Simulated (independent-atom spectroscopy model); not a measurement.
Model calculation of the specular X-ray reflectivity by Parratt recursion with Névot-Croce roughness and Henke factors; no beam divergence or background; θ is the grazing angle of incidence, not 2θ. Photon energy 8047.8 eV (λ = 1.5406 Å).

Task: A film of NbN lies on Si (density 2.33 g/cm³, roughness 0.45 nm). What thickness, density and surface roughness give this curve?

(θ (°), log₁₀ R): (0.100, -0.01), (0.150, -0.02), (0.200, -0.03), (0.250, -0.05), (0.300, -0.09), (0.350, -0.16), (0.400, -0.34), (0.450, -0.72), (0.500, -1.52), (0.550, -2.28), (0.600, -1.73), (0.650, -1.62), (0.700, -1.75), (0.750, -2.07), (0.800, -2.65), (0.850, -3.35), (0.900, -2.84), (0.950, -2.55), (1.000, -2.51), (1.050, -2.63), (1.100, -2.93), (1.150, -3.46), (1.200, -4.00), (1.250, -3.54), (1.300, -3.25), (1.350, -3.17), (1.400, -3.25), (1.450, -3.49), (1.500, -3.92), (1.550, -4.47), (1.600, -4.22), (1.650, -3.88), (1.700, -3.75), (1.750, -3.78), (1.800, -3.95), (1.850, -4.28), (1.900, -4.76), (1.950, -4.83), (2.000, -4.49), (2.050, -4.30)

Result: The curve was made with thickness 11.7 nm, density 7.76 g/cm³ and roughness 0.34 nm. In a fit the fringe spacing fixes the thickness, the fringe contrast, and the critical angle where the film's is the higher one, the density, and the decay at high angle the roughness. Three successive clear minima on this grid, from 1.2° to 1.95°, give λ/(2Δsin θ) ≈ 12 nm without a refraction correction.
